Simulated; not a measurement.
# Energy ranking of CsNiSn structures

Method: DFT PBE, scalar-relativistic, plane waves, PAW. Settings: cutoff 420 eV, Γ-centred meshes spaced at most about 0.3 Å⁻¹, and about 0.25 Å⁻¹ or finer for metals (2π included), Gaussian smearing. No spin polarisation.

The zero of energy is the elements' standard structures at the same level; no fitted shifts are applied. The references include grey tin.

All energies are static (0 K, no zero-point motion). The comparison covers the computed candidates alone.

Invented guesses were relaxed alike, and ends that match in structure were merged. ΔE counts from the first row. Coordination counts all near atoms (those within 1.25 times the shortest distance at each site; a plus sign parts nearer from farther groups). The ends were matched against large subsets of the Crystallography Open Database and the Materials Project, so a missing match doesn't prove that a structure is unreported.

| # | reached from | type and space group | atoms | Å³/atom | coordination | ΔE (meV/atom) | gap on mesh (eV) | in databases |
| --- | --- | --- | --- | --- | --- | --- | --- | --- |
| 1 | TbZnSi type (P-6m2) | P-6m2 (No. 187) | 3 | 34.3 | Cs 18, Ni 3, Sn 3 | 0 | 0.00 | no match |
| 2 | random cell | P4/mmm (No. 123) | 3 | 32.0 | Cs 6+8, Ni 4, Sn 4 | 114 | 0.00 | no match |
| 3 | random cell | P4/mmm (No. 123) | 3 | 43.9 | Cs 2, Ni 2, Sn 4+8 | 1649 | 0.00 | no match |

The lowest: Space group P-6m2 (No. 187), hexagonal, a = 4.352 Å, c = 6.273 Å. Cs has 6 Sn at 4.02 Å, 6 Ni at 4.02 Å and 6 Cs at 4.35 Å; Ni has 3 Sn at 2.51 Å and 6 Cs at 4.02 Å; Sn has 3 Ni at 2.51 Å and 6 Cs at 4.02 Å. Its energy over the elements is +0.12 eV/atom. A positive value: parting into the elements would lower its energy. An observed structure of this formula, if there is one, may be missing.

```cif
data_structure
_symmetry_space_group_name_H-M 'P 1'
_symmetry_Int_Tables_number 1
_cell_length_a 4.3521
_cell_length_b 4.3521
_cell_length_c 6.2735
_cell_angle_alpha 90.000
_cell_angle_beta 90.000
_cell_angle_gamma 120.000
_cell_volume 102.91
loop_
_atom_site_label
_atom_site_type_symbol
_atom_site_fract_x
_atom_site_fract_y
_atom_site_fract_z
_atom_site_occupancy
Cs1 Cs 0.66667 0.33333 0.00000 1
Ni1 Ni 0.00000 0.00000 0.50000 1
Sn1 Sn 0.33333 0.66667 0.50000 1
```

The second: Space group P4/mmm (No. 123), tetragonal, a = 3.629 Å, c = 7.285 Å. Cs has 4 Cs at 3.63 Å, 2 Sn at 3.64 Å, 8 Ni at 4.46 Å, 4 Cs at 5.13 Å and 8 Sn at 5.14 Å; around Ni lie 4 Sn at 2.57 Å; around Sn lie 4 Ni at 2.57 Å, 4 Sn at 3.63 Å and 2 Cs at 3.64 Å. Counting all near atoms, the first has Cs 18, Ni 3, Sn 3 and the second has Cs 6+8, Ni 4, Sn 4. Cells relaxed within their symmetry can be saddle points. Some structure types and database cells were kept out of the candidates from the start, so a known form may be missing.
